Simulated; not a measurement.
A starting guess for TaAl:

```
CELL_PARAMETERS angstrom
      0.00000     2.53849     2.53849
      2.53849     0.00000     2.53849
      2.53849     2.53849     0.00000
ATOMIC_POSITIONS crystal
  Ta 0.00000 0.00000 0.00000
  Al 0.50000 0.50000 0.50000
```

Question: What pressure does PBE in a plane-wave PAW code find here?

Answer: 18.6 GPa.

Question: Cell and atoms are relaxed under the start's symmetry. What changes?

Answer: The volume grows by 12.8 % and the energy changes by -110 meV/atom; space group Fm-3m. Structure at the end of this first relaxation, on an 11×11×11 k-mesh:
```
CELL_PARAMETERS angstrom
      0.00000     2.64247     2.64247
      2.64247     0.00000     2.64247
      2.64247     2.64247     0.00000
ATOMIC_POSITIONS crystal
  Ta 0.00000 0.00000 0.00000
  Al 0.50000 0.50000 0.50000
```

The start of the workflow was typed in or built on a structure type; neither database checked (COD, Materials Project) lists it. Its standing as an ambient phase is unchecked. The cell was relaxed with PBE under the symmetry of its start; whether a distortion lowers the energy is not shown. The run is not spin-polarised. Its formation energy is positive at this level, so this hypothetical rocksalt cell is unstable against the elements. Spin–orbit coupling is left out wherever it is not named.

Potentials: the later of the program's two PAW sets.
